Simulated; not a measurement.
TaN (rock salt), relaxed and computed with several functionals (plane waves, PAW).

```csv
functional,a (Å),ΔH_f (eV/atom),B₀ by P(V) fit (GPa)
r²SCAN,4.396,-0.96,352
LDA,?,?,?
PBEsol,4.375,-1.04,357
PBE,4.416,-0.82,330
```

Problem. Fill in the missing entries.

Solution. 
- LDA, a (Å): 4.348
- LDA, ΔH_f (eV/atom): -1.23
- LDA, B₀ by P(V) fit (GPa): 376

Not the usual ambient phase: TaN, rock salt. All cells were relaxed under the symmetry of their starts (and spin orders); stability against distortions was not tested throughout. Named crystals with no word on spin ran without spin polarisation. Scalar-relativistic: spin–orbit coupling is off unless named, which matters more the heavier the elements.

Potentials: the earlier of the program's two PAW sets. The files were generated under PBE; for other functionals the program regenerates the frozen cores, and for LDA and PBEsol the local potential too.

The program is a plane-wave DFT code.

Formation energies count from the lowest solids of the elements computed at the same level, not from gases.
